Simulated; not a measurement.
MgSnO3:
```
MgSnO3
1.0
    3.95068     0.00000     0.00000
    0.00000     3.95068     0.00000
    0.00000     0.00000     3.95068
Mg Sn O
1 1 3
Cartesian
  0.00000   0.00000   0.00000
  1.97534   1.97534   1.97534
  0.00000   1.97534   1.97534
  1.97534   1.97534   0.00000
  1.97534   0.00000   1.97534
```

Relaxed with LDA.

**Question.** Give the optical modes at the zone centre with their infrared and Raman activity from DFPT, plane-wave PAW LDA.

**Answer.** Transverse frequencies, without the LO–TO term; a row sums one degenerate level.

```csv
ω (cm⁻¹),degeneracy,IR ((D/Å)²/amu),Raman (Å⁴/amu),activity,symmetry
258i,3,50.94,0,IR,T1u
200i,3,0.00,0,silent,T2u
236,3,6.84,0,IR,T1u
803,3,39.27,0,IR,T1u
```

**Question.** How high does the top mode go among those that the LO–TO term moves?

**Answer.** 882 cm⁻¹ for q along x.

Space group Pm-3m (cubic perovskite). The cell is a constructed one: a structure type filled with these elements; neither database checked (COD, Materials Project) lists it. Its standing as an ambient phase is unchecked. The cell was relaxed with LDA under the symmetry of its start. At this level the phase is dynamically unstable (imaginary phonons). Spin–orbit coupling is left out wherever it is not named.

Potentials: the earlier of the program's two PAW sets. The files were generated under PBE; for other functionals the program regenerates the frozen cores, and for LDA and PBEsol the local potential too.
